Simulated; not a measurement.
An elastic tensor (GPa, Voigt order, standard axes) from PBEsol in a plane-wave PAW code:

```
 271   129   129   0.0   0.0   0.0
 129   271   129   0.0   0.0   0.0
 129   129   271   0.0   0.0   0.0
 0.0   0.0   0.0  33.6   0.0   0.0
 0.0   0.0   0.0   0.0  33.6   0.0
 0.0   0.0   0.0   0.0   0.0  33.6
```

Problem. Pick the material that matches.
A) LaSb, rock salt
B) Nb3Sn, A15 (Cr3Si type)
C) AlN, rock salt

Solution. B, Nb3Sn, A15 (Cr3Si type)

Space group Pm-3n (A15 (Cr3Si type)). The cell was relaxed with PBEsol under the symmetry of its start; of distortions, only those at the zone centre were tested. The run is not spin-polarised. As this level gives no gap, shear constants depend on the k-mesh and smearing (Fermi–Dirac, 0.1 eV here). Spin–orbit coupling is left out wherever it is not named.

Potentials: the later of the program's two PAW sets.
